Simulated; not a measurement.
**BeH2 and its competing phases**

Computed with DFT PBE, scalar-relativistic, plane waves, PAW. All cells share a 420 eV cutoff and Γ-centred k meshes spaced at most about 0.3 Å⁻¹ (about 0.25 or finer for metals, 2π included). No spin polarisation.

Formation energies are uncorrected and refer to the elements' standard structures at the same level (H₂ as a molecule).

All energies are static (0 K, no zero-point motion). No dispersion correction is applied, so the spacing and binding between layers, chains or molecules are poorly described (P4/mmm), and this can change margins and order among such cells. With hydrogen, zero-point motion can shift formation energies by some tens of meV/atom.

The competitors are the elements and 1 reference phase of this chemical system (from databases or known types: BeH2), relaxed at the same level; other known phases may be missing.

The candidate was reached from: random cell.

```
CELL_PARAMETERS angstrom
2.93159 0.00000 0.00000
0.00000 2.93159 0.00000
0.00000 0.00000 3.10770
ATOMIC_POSITIONS crystal
Be 0.00000 0.00000 0.50000
H 0.00000 0.50000 0.50000
H 0.50000 0.00000 0.50000
```

Q: Where does it stand against these competitors?

A: Not the lowest form: another structure of the same formula lies lower. Its formation energy is 0.419 eV/atom. The lowest competing phase at this composition is this:

```
phase    space group             source  share of atoms  ΔE_f (eV/atom)
 BeH2  Ibam (No. 72)  Materials Project          1.0000          -0.053
```

The candidate lies 0.47 eV/atom above this phase. The candidate matches no cell in the subsets of the Crystallography Open Database and the Materials Project at hand. The margin is far too high for a likely synthesis.
